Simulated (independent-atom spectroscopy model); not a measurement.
# Data sheet for TbSb from an independent-atom model

Density 7.895 g/cm³ (from a cell in the Crystallography Open Database); formula mass 281 g/mol; mass fractions Tb 56.6 %, Sb 43.4 %.

**X-ray fluorescence.** Simulated primary fluorescence of a thick homogeneous sample (Sherman equation, xraylib cascade cross sections); no secondary enhancement or detector response. Only a fixed set of main lines is modelled (Kα, Kβ; from Sc Lℓ, Lη, Lα, Lβ1-4,6,15, Lγ1-3; from Gd Mα and Mβ, which are rough), and Siegbahn partners within 80 eV are merged at their weighted mean. Lines under 1 keV or 0.3 % are left out.

Conditions: 17.479 keV photons, incidence 90°, take-off 30° from the surface.

| energy (keV) | assignment | relative intensity | depth (μm) |
| --- | --- | --- | --- |
| 1.239 | Tb Mα1,2 | 0.64 | 0.20 |
| 3.604 | Sb Lα1,2 | 9.7 | 0.91 |
| 3.844 | Sb Lβ1 | 5.9 | 1.1 |
| 3.915 | Sb Lβ3,4 | 4.4 | 1.1 |
| 4.101 | Sb Lβ2,15 | 1.7 | 1.2 |
| 4.349 | Sb Lγ1 | 0.67 | 0.94 |
| 4.600 | Sb Lγ2,3 | 0.74 | 0.90 |
| 5.546 | Tb Lℓ | 3.1 | 1.3 |
| 6.269 | Tb Lα1,2 | 100.0 | 1.7 |
| 6.284 | Tb Lη | 1.7 | 1.8 |
| 6.940 | Tb Lβ4 | 16.9 | 2.2 |
| 6.977 | Tb Lβ1 | 79.7 | 2.2 |
| 7.097 | Tb Lβ3 | 25.2 | 2.3 |
| 7.116 | Tb Lβ6 | 1.3 | 2.4 |
| 7.367 | Tb Lβ2,15 | 24.7 | 2.5 |
| 8.105 | Tb Lγ1 | 12.8 | 2.1 |
| 8.413 | Tb Lγ2,3 | 8.4 | 1.9 |

The depth is the 1/e sampling depth of each line in this geometry.

**Photoelectron survey.** Simulated without chemical shifts from Dirac-Slater cross sections, dipole angular factors and TPP-2M paths; analyser transmission is flat. The TPP-2M gap parameter is set to 0, which shortens the paths if the solid is an insulator. At this photon energy non-dipole terms are ignored and TPP-2M is extrapolated. Listed are full shells bound by more than 14 eV, with kinetic energy above 150 eV and area above 1 % of the strongest (a doublet is listed only if both partners pass the cuts on binding and kinetic energy, and then whole if its stronger partner passes 1 %); Auger lines and the 2s levels of N, O and F are left out, and shallow levels are bands in real solids.

Conditions: photon energy 2984.3 eV, 60° between source and analyser.

| binding energy (eV) | assignment | relative intensity |
| --- | --- | --- |
| 22.6 | Tb 5p3/2 | 3.1 |
| 28.7 | Tb 5p1/2 | 1.7 |
| 32.1 | Sb 4d5/2 | 5.2 |
| 33.3 | Sb 4d3/2 | 3.7 |
| 45.6 | Tb 5s | 1.8 |
| 95.6 | Sb 4p | 14.6 |
| 150.5 | Tb 4d | 39.4 |
| 153.2 | Sb 4s | 5.0 |
| 284.1 | Tb 4p3/2 | 22.2 |
| 322.4 | Tb 4p1/2 | 11.3 |
| 396.0 | Tb 4s | 9.4 |
| 528.2 | Sb 3d5/2 | 34.3 |
| 537.5 | Sb 3d3/2 | 24.2 |
| 766.4 | Sb 3p3/2 | 42.8 |
| 812.7 | Sb 3p1/2 | 22.1 |
| 940.0 | Sb 3s | 17.6 |
| 1241.1 | Tb 3d5/2 | 100.0 |
| 1276.9 | Tb 3d3/2 | 70.3 |
| 1611.0 | Tb 3p3/2 | 57.9 |
| 1768.0 | Tb 3p1/2 | 25.7 |
| 1968.0 | Tb 3s | 16.2 |

**X-ray optical constants.** Calculated from Henke scattering factors for independent atoms, n = 1 − δ + iβ; rough below about 100 eV and near edges. The attenuation length counts photoabsorption alone, and no critical angle is given where β exceeds 0.3 δ.

```
hν (eV)          δ          β  attenuation length (μm)  critical angle (°)
  183.3  1.449e-02  8.155e-03                   0.0660                   –
    788  1.215e-03  6.924e-04                    0.181                   –
   1340  5.012e-04  3.428e-04                    0.215                   –
 1486.7  4.604e-04  2.411e-04                    0.275                   –
 2293.2  2.308e-04  6.722e-05                    0.640                1.23
 2984.3  1.389e-04  2.718e-05                     1.22               0.955
 4510.8  5.900e-05  1.184e-05                     1.85               0.622
  21100  3.012e-06  1.069e-07                     43.8               0.141
  21900  2.793e-06  9.295e-08                     48.5               0.135
```

The total electron density is 1.96 per Å³.
